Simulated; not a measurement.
CoSi2 (fluorite or antifluorite type, Fm-3m) at seven volumes, the unnamed program at the LDA level (PAW), scaled uniformly. One row is withheld.

```
V (Å³/atom)  P (GPa)
-----------  -------
11.126         23.67
11.492         14.46
11.859             ?
12.226          0.00
12.593         -5.63
12.960        -10.40
13.326        -14.42
```

Task: Fit the shown pressures and predict the withheld one.

Result: Third-order Birch–Murnaghan: P = (3/2)B₀(x^(7/2) − x^(5/2))[1 + (3/4)(B′ − 4)(x − 1)] with x = (V₀/V)^(2/3). Least squares on the six rows gives V₀ = 12.226 Å³/atom, B₀ = 203.1 GPa, B′ = 4.49. At V = 11.859, x = 1.0205 and P = 6.63 GPa. The run itself gave 6.64 GPa.

The LDA relaxation kept the symmetry of its start. The run is not spin-polarised.

Potentials: the earlier of the program's two PAW sets. The files were generated under PBE; for other functionals the program regenerates the frozen cores, and for LDA and PBEsol the local potential too.
